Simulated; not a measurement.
The relaxed structure here is a generated cell of Al2Cu: the first start was made by placing the elements on the sites of a structure type, and the end was not matched to a known phase here, so it may be hypothetical. Known forms of Al2Cu include space group No. 140.

One stationary structure of Al$_{2}$Cu. These are r2SCAN (plane waves to 500 eV, PAW, scalar-relativistic) values and carry that method's errors.

```
CELL_PARAMETERS angstrom
      2.35696    -4.35844     0.00000
      2.35696     4.35844     0.00000
     -1.88281     0.00000     4.36607
ATOMIC_POSITIONS crystal
  Al 0.67020 0.66345 0.79868
  Cu 0.14488 0.85512 0.50000
  Al 0.84695 0.15305 0.50000
  Al 0.33655 0.32980 0.20132
  Al 0.25187 0.74813 0.00000
  Cu 0.74955 0.25045 0.00000
```

Q: Find the space group and the Wyckoff positions (tolerance 0.01 Å).

A: Space group C2 (No. 5); a = 4.7139 Å, b = 8.7169 Å, c = 4.7547 Å, α = γ = 90.00°, β = 113.33°

| atom | site | symmetry | x | y | z |
|---|---|---|---|---|---|
| Al | 4c | 1 | 0.1668 | 0.4966 | 0.7987 |
| Cu | 2b | 2 | 0.5000 | 0.3551 | 0.5000 |
| Al | 2b | 2 | 0.5000 | 0.6531 | 0.5000 |
| Al | 2a | 2 | 0.0000 | 0.7481 | 0.0000 |
| Cu | 2a | 2 | 0.0000 | 0.2504 | 0.0000 |

Q: Give the shortest distances between elements (the closest pairs, up to four, under 3.6 Å).

A: Al–Cu 2.36 Å; Al–Al 2.62 Å; Cu–Cu 2.76 Å.

```yaml
volume_per_atom: 14.95 Å³
density: 4.35 g/cm³
band_gap: no gap (metallic)
Density of states at the Fermi level: about 0.28 states/eV/atom (0.05 eV Fermi–Dirac broadening, 12×12×11 k-mesh)
```

No spin polarisation in the result.

The run could not lose the symmetry of its start: the end is stationary, and may be a saddle point rather than a minimum.

It was reached from a copy, with one Al and one Cu atom swapped in the six-atom cell, of a I4/mcm (No. 140) cell (AFLOW prototype A2B_tI12_140_h_a (C16, as in Al2Cu)), against which it lies +0.18 eV/atom.
